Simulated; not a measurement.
# Property card for TiAl

TiAl:
```xyz
2
Lattice="3.1561 0.0000 0.0000 0.0000 3.1561 0.0000 0.0000 0.0000 3.1561" Properties=species:S:1:pos:R:3 pbc="T T T"
Ti     0.0000     0.0000     0.0000
Al     1.5780     1.5780     1.5780
```

Space group Pm-3m (No. 221), CsCl type; conventional cell a = 3.1561 Å, b = 3.1561 Å, c = 3.1561 Å, α = 90.00°, β = 90.00°, γ = 90.00°.

Method: plane-wave PAW PBEsol. Geometry: relaxed at this level of theory. Other levels are named where they apply.

### Cell and energy

```
Quantity                                                       Value
-----------------------------------------------------  -------------
Volume per atom                                             15.72 Å³
Density                                                   3.95 g/cm³
Formation energy from the elements (no fitted shifts)  -0.26 eV/atom
```

### Electronic structure

```
Property                                                                   Result
------------------------------------  -------------------------------------------
Electronic character                                            metallic (no gap)
Density of states at the Fermi level  1.3 states/eV per atom (mean over ±0.08 eV)
```

### Mechanics

```
Quantity                                                               Result
-------------------------------------  --------------------------------------
Bulk modulus (Birch–Murnaghan fit)                                    119 GPa
Pressure derivative B′                                                    3.9
Elastic constants (relaxed ions, GPa)       C11 = 78.9, C12 = 138, C44 = 74.7
Mechanical stability                   unstable (C has a negative eigenvalue)
```

### Phonons

```
Item                                            Value
-----------------------------  ----------------------
Highest zone-centre frequency                9.68 THz
Zone-centre stability          no imaginary mode at Γ
```

The workflow started from a Materials Project entry (that database holds measured and hypothetical structures alike); the Crystallography Open Database copy checked does not list it. With Ti and Al taken as one species the cell has the higher symmetry Im-3m, so it may be an ordered model of a mixed-site phase. It is not the phase usual at ambient conditions (space group No. 123). Symmetry was held in the PBEsol relaxation. No spin polarisation was allowed. As this level gives no gap, shear constants depend on the k-mesh and smearing (Fermi–Dirac, 0.1 eV here). As this level gives no gap, phonon frequencies hold no LO–TO term and depend on the k-mesh and smearing (Fermi–Dirac, 0.1 eV here). The references are the lowest solids computed at this level, not always the standard phases.

Potentials: the earlier of the program's two PAW sets. The files were generated under PBE; for other functionals the program regenerates the frozen cores, and for LDA and PBEsol the local potential too.
